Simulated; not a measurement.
HfO2 (P4_2/mnm), ideal shear of a crystal plane

Method: DFT LDA, scalar-relativistic, plane waves, PAW. Settings: plane waves to 420 eV, k-mesh 5×7×3 (Γ-centred), Gaussian smearing 0.05 eV. Spin–orbit coupling is left out, which can shift energies with elements as heavy as these. No spin polarisation. Energies are free energies at this smearing, counted from the undisturbed cell; pressure is positive in compression.

Zero of the scan (relaxed at this level; this rutile-type form isn't the usual structure):

```xyz
12
Lattice="0.0000 -4.7889 0.0000 0.0000 0.0000 -3.1858 9.5778 0.0000 0.0000" Properties=species:S:1:pos:R:3 pbc="T T T"
Hf    1.9271    0.0000    0.0000
Hf    6.7160    0.0000    0.0000
Hf    9.1104   -2.3944   -1.5929
Hf    4.3215   -2.3944   -1.5929
O     7.6503   -0.9344   -1.5929
O     2.8614   -0.9344   -1.5929
O     8.1761   -3.3288    0.0000
O     3.3872   -3.3288    0.0000
O     0.4670   -1.4601    0.0000
O     5.2559   -1.4601    0.0000
O     0.9927   -3.8545   -1.5929
O     5.7816   -3.8545   -1.5929
```

The cut lies on the cell's a–b face, a (1 0 0) plane (indices in the standard cell, whose axes needn't be the Cartesian ones shown) of area 15.26 Å², between layers 0.93 Å apart. Vector c is tilted by f times 1·a + 0·b (length 4.789 Å) with the atoms' Cartesian places fixed: one unrelaxed fault a cell. The traction is dγ/du, the slope of γ against the slip u in Å.

| f | γ (mJ/m²) | traction (GPa) |
| --- | --- | --- |
| 0.0000 | 0 | 0.0 |
| 0.1000 | 1159 | 39.4 |
| 0.2000 | 2907 | 27.6 |
| 0.3000 | 3735 | 10.4 |
| 0.4000 | 4276 | 16.4 |
| 0.5000 | 5884 | 57.0 |
| 0.6000 | 9473 | 77.4 |
| 0.7000 | 11079 | -29.5 |
| 0.8000 | 6902 | -121.8 |
| 0.9000 | 1766 | -76.7 |

Problem. Read off the first barrier and the stress needed to climb it, and compare with Frenkel's sinusoid.

Solution. The traction changes sign between f = 0.600 and 0.700, so by linear interpolation the first maximum lies at f = 0.672, a slip of 3.22 Å, with γ ≈ 11188 mJ/m², which stands in for the unstable fault energy γ_us, and the steepest sampled slope before it is 77.4 GPa. A sinusoid γ = γ_us sin²(πu/λ) with its maximum there has λ = 6.44 Å and a largest slope πγ_us/λ = 54.6 GPa (1 mJ/m² per Å = 0.01 GPa).

Problem. Is there a metastable fault on this line?

Solution. Apart from points where γ returns to about zero, no local minimum shows among the samples, so at this sampling the line offers no fault for a dislocation to split on; a fault can still lie off the line.

The cut is rigid; relaxing the faces lowers these energies and usually the stresses.

Cost: 10 runs of about 12 core-minutes in all, on Arm Neoverse V1 (shared hosts).